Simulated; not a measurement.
Hf$_{2}$CF$_{2}$:
```xyz
5
Lattice="3.2745 0.0000 0.0000 -1.6373 2.8358 0.0000 0.0000 0.0000 37.0000" Properties=species:S:1:pos:R:3 pbc="T T F"
F      0.0000     1.8905    15.9479
Hf     1.6373     0.9453    17.2996
C      0.0000     0.0000    18.5000
Hf     0.0000     1.8905    19.7004
F      1.6373     0.9453    21.0521
```
Free-standing layer in the xy plane with vacuum along z and no interaction between images.

Relaxed with PBE.

**Question.** All from DFT-PBE with PAW potentials, unless another level is named. Give the electronic character.

**Answer.** metallic.

**Question.** Predict the gap with spin–orbit coupling.

**Answer.** none.

**Question.** Give the work function.

**Answer.** 3.66 eV.

Space group P-3m1 (M2XT2 MXene (fcc sites)-type). The layer was typed in or built on a layer type; whether it exists free-standing was not checked. Symmetry was held in the PBE relaxation; whether a distortion lowers the energy is not shown. The run is not spin-polarised. Scalar-relativistic: spin–orbit coupling is off unless named, which matters more the heavier the elements.

Potentials: the later of the program's two PAW sets.
